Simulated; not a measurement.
The cell whose phonons are given is a generated cell of Ge: the first start was made by placing the elements on the sites of a structure type, and the end was not matched to a known phase here, so it may be hypothetical. Known forms of Ge include space group No. 227.

Phonons of a relaxed structure of Ge by density-functional perturbation theory (low response-accuracy setting, no LO–TO term) at Γ and zone-boundary points with q components 0 or ½ of the primitive reciprocal vectors. The numbers are results of PBE (plane waves to 420 eV, PAW, scalar-relativistic), not measurements. Γ-centred k-mesh 18×18×18, Fermi–Dirac smearing 0.05 eV. The values are rounded to 5 cm⁻¹; in metals and narrow-gap cells they move by 10 % and more with mesh and smearing.

```
Ge
1.0
    2.88803     0.00000     0.00000
   -1.44402     2.50111     0.00000
    0.00000     0.00000     2.67720
Ge
1
Direct
  0.00000   0.00000   0.00000
```

Space group P6/mmm (No. 191), AFLOW prototype A_hP1_191_a (A_f, as in Sn).

```csv
q,wavenumbers (cm⁻¹; i marks imaginary)
Γ,0 (×3)
"M (½, 0, 0)","35, 55, 125"
"A (0, 0, ½)","40 (×2), 170"
"L (½, 0, ½)","40i, 80, 175"
```

It is dynamically unstable: imaginary modes at L (½, 0, ½) (40i cm⁻¹).

Following the mode at L (½, 0, ½): The pattern moves Ge by 1.00 (largest amplitude of each element, relative to the largest of all) and lowers the symmetry to Imma (No. 74) in a cell of 2 atoms. On relaxation it does not go back: it reaches I4₁/amd (No. 141), AFLOW prototype A_tI4_141_a (A5, as in Sn), 0.01 eV/atom below the parent; volume -0.2 %.

Space group I4₁/amd, origin choice 1 (No. 141); a = b = 5.189 Å, c = 2.868 Å, α = β = γ = 90.00°

| atom | site | symmetry | x | y | z |
|---|---|---|---|---|---|
| Ge | 4a | -4m2 | 0.0000 | 0.0000 | 0.0000 |
(The calculation used a cell of 2 atoms; values per cell refer to that cell.)

No spin polarisation in the result.
